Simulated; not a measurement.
Input and command of a plane-wave DFT calculation:

```yaml
crystal:
  lattice:
    - [0.0, 4.1721351842, 4.1721351842]
    - [4.1721351842, 0.0, 4.1721351842]
    - [4.1721351842, 4.1721351842, 0.0]
  atoms:
    - { symbol: Al, position: [0.24318, 0.24318, 0.75682] }
    - { symbol: Al, position: [0.75682, 0.75682, 0.24318] }
    - { symbol: Al, position: [0.75682, 0.24318, 0.24318] }
    - { symbol: Al, position: [0.24318, 0.75682, 0.75682] }
    - { symbol: Al, position: [0.24318, 0.75682, 0.24318] }
    - { symbol: Al, position: [0.75682, 0.24318, 0.75682] }
    - { symbol: Nb, position: [0.0, 0.0, 0.0] }
    - { symbol: Mo, position: [0.5, 0.5, 0.5] }
basis:
  ecutwfc: 420
kpoints:
  mp_grid: { grid: [4, 4, 4] }
hamiltonian:
  xc: pbe
scf:
  occupations: { method: gaussian, width: 0.1 }
  lower_state_search: "off"
output:
  forces: true
  stress: true
  eigenvalues: true
relax:
  adjacent_minimum: "off"
  f_tol: 0.04
  max_steps: 70
  cell: { stress_tol: 0.4 }
```

```bash
dft run input.yaml --threads 1 --pin off --max-ram 2560MiB --backend cpu --events-out ev --progress --plain --runs-dir out
```

Processor: Arm Neoverse V2, 1 thread, on a host shared with other jobs.

Q: How long does it run, and how much memory does it take?

A: About 32 s on 1 thread of Arm Neoverse V2, on a shared host, peak memory 0.46 GiB. It solves 31 bands at 8 k points (the mesh reduced by symmetry) with about 4957 plane waves (on the last cell), in 69 SCF iterations over 10 ionic steps.
